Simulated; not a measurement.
Input:

Zr (bcc (W type), Im-3m), a = b = c = 3.576 Å, α = β = γ = 90.00°; the cell used has 1 atom.

This is the r²SCAN+D4-relaxed structure.

Question: All from r²SCAN+D4 in a plane-wave PAW code, unless another level is named. Estimate the bulk modulus (Birch–Murnaghan fit).

Answer: 88.8 GPa.

Question: And the elastic constants (relaxed ions, GPa)?

Answer: C11 = 74.6, C12 = 94.6, C44 = 32.7.

This is a known high-temperature phase of the composition, computed here at zero pressure and temperature. Symmetry was held in the r²SCAN+D4 relaxation. At this level the phase is mechanically unstable. No spin polarisation was allowed. The pairwise dispersion correction was not fitted to metals. As this level gives no gap, shear constants depend on the k-mesh and smearing (Fermi–Dirac, 0.1 eV here).

Potentials: the later of the program's two PAW sets.
